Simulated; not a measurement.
The relaxed structure here is a generated cell of Pt: the first start was made by placing the elements on the sites of a structure type, and the end was not matched to a known phase here, so it may be hypothetical. Known forms of Pt include space group No. 225.

A relaxed structure of Pt. Space group I4/mmm (No. 139), AFLOW prototype A_tI2_139_a (A_a). These are PBEsol (plane waves to 420 eV, PAW, scalar-relativistic) values and carry that method's errors.

```cif
data_Pt
_chemical_formula_sum 'Pt1'
_space_group_name_H-M_alt 'P 1'
_space_group_IT_number 1
_cell_length_a 2.72922
_cell_length_b 2.72922
_cell_length_c 2.72922
_cell_angle_alpha 104.211
_cell_angle_beta 104.211
_cell_angle_gamma 120.598
loop_
_space_group_symop_operation_xyz
  'x, y, z'
loop_
_atom_site_label
_atom_site_type_symbol
_atom_site_fract_x
_atom_site_fract_y
_atom_site_fract_z
_atom_site_occupancy
Pt1 Pt 0.00000 0.00000 0.00000 1
```

For Pt, the volume per atom is 15.20 Å³. The band gap comes out as no gap (metallic), the density of states at the Fermi level comes out as about 1.0 states/eV/atom (0.05 eV Fermi–Dirac broadening, 22×22×22 k-mesh) and the shortest distances is Pt–Pt 2.70 Å. The k-mesh is 22×22×22.

No spin polarisation in the result.

The run could not lose the symmetry of its start: the end is stationary, and may be a saddle point rather than a minimum.

It was reached from a disturbed copy of a Im-3m (No. 229) cell (bcc (W type)), against which it lies -0.10 eV/atom.
